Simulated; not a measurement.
Be$_{5}$Pt:
```yaml
crystal:
  lattice:
    - [0.00000, 2.98040, 2.98040]
    - [2.98040, 0.00000, 2.98040]
    - [2.98040, 2.98040, 0.00000]
  atoms:
    - { symbol: Be, position: [0.75000, 0.75000, 0.75000] }
    - { symbol: Be, position: [0.87343, 0.37552, 0.37552] }
    - { symbol: Be, position: [0.37552, 0.37552, 0.37552] }
    - { symbol: Be, position: [0.37552, 0.37552, 0.87343] }
    - { symbol: Be, position: [0.37552, 0.87343, 0.37552] }
    - { symbol: Pt, position: [0.00000, 0.00000, 0.00000] }
```

Relaxed with r²SCAN. Special points in fractions of this cell's reciprocal vectors: Γ (0.000, 0.000, 0.000); X (0.500, 0.000, 0.500); U (0.625, 0.250, 0.625); K (0.375, 0.375, 0.750); L (0.500, 0.500, 0.500); W (0.500, 0.250, 0.750).

### Question
List the band energies nearest the Fermi level at these points for r²SCAN with spin–orbit coupling (plane waves, PAW).

### Answer
In eV from the Fermi level; about four levels below and three above (degenerate sets whole), none deeper than 8.9 eV; points with the same levels are listed once.

```tsv
k	below	above
Γ	-0.42 -0.42 -0.42 -0.42	2.53 2.53 3.03 3.03
X	-4.31 -4.31 -2.20 -2.20	0.07 0.07 5.28 5.28
U	-3.38 -3.37 -1.93 -1.88	0.62 0.67 3.78
L	-2.36 -2.36 -1.93 -1.93	2.23 2.23 2.59 2.59
W	-3.37 -0.77 -0.72 -0.03	0.18 3.40 3.48
```

Space group F-43m. The workflow started from a Materials Project entry (that database holds measured and hypothetical structures alike); the Crystallography Open Database copy checked does not list it. With Be and Pt taken as one species the cell has the higher symmetry Fd-3m of the cubic Laves structure (MgCu$_{2}$ type), of which this AuBe$_{5}$ type is an ordered variant. Whether it is the stable phase at ambient conditions was not checked. Symmetry was held in the r²SCAN relaxation; whether a distortion lowers the energy is not shown. The run is not spin-polarised. The Fermi level comes from a 7×7×7 k-mesh, on which the bands show a gap of 0.23 eV. That mesh has no point at X or W, so the levels there that lie within about 0.2 eV of zero don't settle which states are filled or whether the crystal is a metal.

Potentials: the later of the program's two PAW sets.
